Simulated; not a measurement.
Question: Each is relaxed and computed with r²SCAN (plane waves, PAW). Which is the only one with a gap?
A. YCo2Ge2, I4/mmm (Y on 2a, Co on 4d, Ge on 4e)
B. ZnGeO3, R-3 (Zn on 6c, Ge on 6c, O on 18f)
C. La2AlGe, Amm2 (La on 2a, La on 2b, Al on 2a, Ge on 2b)
D. La2Zn6Ge3, P-62m (La on 2c, Zn on 3g, Zn on 3f, Ge on 3g)

Answer: B, ZnGeO3, R-3 (Zn on 6c, Ge on 6c, O on 18f). ZnGeO3: gap 3.19 eV (indirect); La2Zn6Ge3: metal; La2AlGe: metal; YCo2Ge2: metal. Standing as an ambient phase not checked: ZnGeO3, R-3 (Zn on 6c, Ge on 6c, O on 18f); La2Zn6Ge3, P-62m (La on 2c, Zn on 3g, Zn on 3f, Ge on 3g); La2AlGe, Amm2 (La on 2a, La on 2b, Al on 2a, Ge on 2b); YCo2Ge2, I4/mmm (Y on 2a, Co on 4d, Ge on 4e). Perhaps ordered models of mixed-site phases: La2AlGe, Amm2 (La on 2a, La on 2b, Al on 2a, Ge on 2b). All cells were relaxed under the symmetry of their starts (and spin orders); stability against distortions was not tested throughout. Rows with no word on spin ran without spin polarisation. Spin–orbit coupling is left out wherever it is not named.

Potentials: the later of the program's two PAW sets.
